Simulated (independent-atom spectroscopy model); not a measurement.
Angle-resolved photoemission from 2.3 nm HfN on Si

Simulated: angle-resolved photoelectron peak ratio of a uniform film on a substrate, with effective attenuation lengths from TPP-2M inelastic mean free paths (nominal band gaps) corrected for elastic scattering by the single-scattering albedo, Dirac-Hartree-Slater cross sections, magic-angle geometry in the dipole approximation. Angles are from the surface normal. Film HfN (13.74 g/cm³) on Si (2.33 g/cm³), photon energy 9251.7 eV, peaks Hf 3p3/2 (film) and Si 1s (substrate).

Attenuation lengths: 6.47 nm for the film peak in the film, 6.69 nm for the substrate peak in the film and 12.1 nm in the substrate.

The ratio is R = R∞·[1 − exp(−d/(L_f cos θ))]/exp(−d/(L_s cos θ)), with L_f and L_s the first two lengths and R∞ = 2.033 the ratio of the bulk signals, which holds the third.

```csv
emission angle (°),film/substrate ratio
0,0.857
10,0.873
20,0.923
30,1.02
40,1.18
45,1.31
50,1.47
55,1.71
```
